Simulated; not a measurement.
A decomposition energy, worked out: BaZn3H

The calculation used an electronic-structure code, DFT PBE, scalar-relativistic, plane waves, PAW. Settings: cutoff 420 eV, Γ-centred meshes spaced at most about 0.3 Å⁻¹, and about 0.25 Å⁻¹ or finer for metals (2π included), Gaussian smearing. No spin polarisation.

Energies over the elements count from the elements' standard structures at the same level (H₂ as a molecule), with no fitted energy shifts.

These are static total energies at zero pressure. With hydrogen, zero-point motion can shift formation energies by some tens of meV/atom.

A trial structure of BaZn3H (reached from: random cell; relaxed: space group P4mm (No. 99), a = 4.532 Å, c = 5.360 Å) has a formation energy of 0.033 eV/atom. At its composition the lowest mixture among the elements and 6 reference phases computed alike (others may be missing) consists of these:

```
         phase             source  ΔE_f (eV/atom)
   BaH2 (Pnma)  Materials Project          -0.511
BaZn13 (Fm-3c)  Materials Project          -0.182
  BaZn5 (Cmcm)  Materials Project          -0.229
```

**Question.** Write the balanced decomposition and find its energy per atom, per formula unit and per mole of formula units.

**Answer.** Balancing Ba, Zn and H gives 16 BaZn3H → 8 BaH2 + BaZn13 + 7 BaZn5. The left side holds 80 atoms, and the products take 24/80 (BaH2), 14/80 (BaZn13) and 42/80 (BaZn5) of them. The mixture therefore lies at 24/80 × (-0.511) + 14/80 × (-0.182) + 42/80 × (-0.229) = -0.305 eV/atom. The reaction energy is -0.305 − (0.033) = -0.338 eV/atom. Times 5 atoms that is -1.690 eV per BaZn3H, and times 96.485 it is -163 kJ per mole of BaZn3H. Decomposition is downhill, so the trial structure is unstable against this mixture.
